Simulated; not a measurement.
A starting guess for ZrIr₃:

```
CELL_PARAMETERS angstrom
     -1.97571     1.97571     4.40078
      1.97571    -1.97571     4.40078
      1.97571     1.97571    -4.40078
ATOMIC_POSITIONS crystal
  Ir 0.50000 0.50000 0.00000
  Ir 0.75000 0.25000 0.50000
  Ir 0.25000 0.75000 0.50000
  Zr 0.00000 0.00000 0.00000
```

What pressure does the unnamed program at the PBE level (PAW) find here?

-16.0 GPa.

Cell and atoms are relaxed under the start's symmetry. What changes?

The volume shrinks by 7.7 % and the energy changes by -145 meV/atom; space group I4/mmm. Structure at the end of this first relaxation, on a 12×12×12 k-mesh:
```
CELL_PARAMETERS angstrom
     -1.99176     1.99176     3.99849
      1.99176    -1.99176     3.99849
      1.99176     1.99176    -3.99849
ATOMIC_POSITIONS crystal
  Ir 0.50000 0.50000 0.00000
  Ir 0.75000 0.25000 0.50000
  Ir 0.25000 0.75000 0.50000
  Zr 0.00000 0.00000 0.00000
```

A made-up cell: these elements were put on the sites of a structure type; neither database checked (COD, Materials Project) lists it. COD files the formula under space group No. 221. Its standing as an ambient phase is unchecked. Symmetry was held in the PBE relaxation; whether a distortion lowers the energy is not shown. No spin polarisation was allowed. Scalar-relativistic: spin–orbit coupling is off unless named, which matters more the heavier the elements.

Potentials: the earlier of the program's two PAW sets.
